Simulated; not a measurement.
A vibration from a frozen displacement in HBr

These are results of DFT PBE+D3(BJ), scalar-relativistic, plane waves, PAW, not measurements. Settings: plane waves to 420 eV, k-mesh 14×14×14 (Γ-centred), Gaussian smearing 0.15 eV. No spin polarisation. Energies are free energies at this smearing, counted from the undisturbed cell; pressure is positive in compression.

The undisturbed cell (as given, not relaxed at this level; it stands at -8.0 GPa, and it needn't be the usual structure):

```xyz
2
Lattice="0.0000 2.8800 2.8800 2.8800 0.0000 2.8800 2.8800 2.8800 0.0000" Properties=species:S:1:pos:R:3 pbc="T T T"
H     0.0000    0.0000    0.0000
Br    2.8800    2.8800    2.8800
```

Every H atom is moved by x along the Cartesian unit vector (0.577, 0.577, 0.577); the cell and all other atoms stay fixed. The cell's volume is 47.78 Å³; the moved atoms weigh 1.008 u together and the others 79.904 u. Some rows repeat others by symmetry and weren't run.

```csv
x (Å),ΔE (meV/cell),total force on the moved atoms along the move (eV/Å),pressure (GPa)
-0.2000,-63.57,-0.6196,-8.0121
-0.1750,-48.96,-0.5487,-8.0024
-0.1500,-36.16,-0.4753,-7.9938
-0.1250,-25.22,-0.3996,-7.9865
-0.1000,-16.20,-0.3220,-7.9806
-0.0750,-9.13,-0.2428,-7.9761
-0.0500,-4.07,-0.1625,-7.9729
-0.0250,-1.02,-0.0814,-7.9711
0.0000,0.00,0.0000,-7.9704
0.0250,-1.02,0.0814,-7.9711
0.0500,-4.07,0.1625,-7.9729
0.0750,-9.13,0.2428,-7.9761
0.1000,-16.20,0.3220,-7.9806
0.1250,-25.22,0.3996,-7.9865
0.1500,-36.16,0.4753,-7.9938
0.1750,-48.96,0.5487,-8.0024
0.2000,-63.57,0.6196,-8.0121
```

Question: What frequency belongs to this motion?

Answer: The force constant is k = −dF/dx = -3.256 eV/Å², from the parabola through x = -0.0250, 0 and 0.0250. In every cell the moved atoms swing against the rest, so the mass is μ = m₁m₂/(m₁ + m₂) = 0.995 u, and ν̃ = 521.5 cm⁻¹ × √(|k|/μ) = 943i cm⁻¹, at this cell's pressure of -8.0 GPa. To first order in x, and within 1 %, the force on every atom lies along the move and, within each of the two groups, in proportion to the atom's mass, so this is itself a mode at the zone centre of this cell.

Question: Where does the displacement stop?

Answer: Not within the scan: the energy still falls at its end, so along this line the minimum lies further out.

No gap shows at this level, though a semilocal functional can close a small gap that the real compound has; without a gap these slopes depend on the k mesh and the smearing.

Run times: 9 of the runs behind this (PBE+D3(BJ) single point; inputs of 2 atoms) took 1.1 to 4.4 s of wall time each (median 4.3 s), on one thread (processor not recorded). The program was a development build.
